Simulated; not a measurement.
Given:

SiS2:
```xyz
6
Lattice="-2.8739 4.3252 2.7536 2.8739 -4.3252 2.7536 2.8739 4.3252 -2.7536" Properties=species:S:1:pos:R:3 pbc="T T T"
S      1.6821     3.2224     2.7536
S      1.1918    -1.1027     2.7536
S      1.6821     5.4279     0.0000
S      1.1918     1.1027     0.0000
Si     0.0000     0.0000     4.1305
Si     0.0000     0.0000     1.3768
```

This is the LDA-relaxed structure.

### Question
All from LDA (plane waves, PAW), unless another level is named. Give the band gap.

### Answer
2.46 eV (indirect).

### Question
And the electron effective mass?

### Answer
0.48, 0.66, 3.7 mₑ (principal values).

### Question
And the hole effective mass?

### Answer
1.1, 1.4, 1.9 mₑ (principal values).

Space group Ibam. Symmetry was held in the LDA relaxation. A crystal of weakly bound chains computed without a dispersion correction: the cell and the soft elastic constants depend strongly on that.

Potentials: the later of the program's two PAW sets.
